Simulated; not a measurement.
V2OSTe:
```
CELL_PARAMETERS angstrom
      3.88863     0.00000     0.00000
      0.00000     3.88863     0.00000
      0.00000     0.00000    33.00000
ATOMIC_POSITIONS crystal
  O  0.00000 0.00000 0.51446
  V  0.00000 0.50000 0.50726
  V  0.50000 0.00000 0.50726
  Te 0.50000 0.50000 0.44723
  S  0.50000 0.50000 0.55277
```
The run is spin-polarised; directions of the spins, atom by atom: 0 ↑ ↓ 0 0.
Free-standing layer in the xy plane with vacuum along z and no interaction between images.

Relaxed with PBE. Special points in fractions of this cell's reciprocal vectors: M (0.500, 0.500, 0.000); Γ (0.000, 0.000, 0.000); X (0.000, 0.500, 0.000).

List the band energies nearest the Fermi level at these points for DFT-PBE with PAW potentials.

In eV from the Fermi level; about four levels below and three above (degenerate sets whole), none deeper than 8.9 eV; points with the same levels are listed once.

```
k                      below           above
---  -----------------------  --------------
M ↑  -2.98 -2.49 -0.91 -0.39  0.69 0.91 1.36
Γ ↑  -1.89 -1.23 -1.17 -0.36  0.47 0.60 1.04
X ↑  -2.18 -1.67 -0.48 -0.16  0.84 1.02 1.04
X ↓  -2.28 -1.84 -0.56 -0.41  0.66 0.76 1.39
```

Space group P4mm (V2Se2O-type). The layer was typed in or built on a layer type; whether it exists free-standing was not checked. Symmetry was held in the PBE relaxation, as lowered by the spin order; its stability against distortions is not shown here. Magnetic state: antiferromagnetic, chosen from 3 collinear starts compared on coarse meshes (ties went to the first, and starts can fall back to one state), not a proven ground state. No Hubbard U is applied. The compound may be a true metal, but semilocal functionals without U, or a wrong spin order, can also close a gap. Point labels and valley counts follow the cell and symmetry of the run, lower than the named group. Scalar-relativistic: spin–orbit coupling is off unless named, which matters more the heavier the elements.

Potentials: the later of the program's two PAW sets.
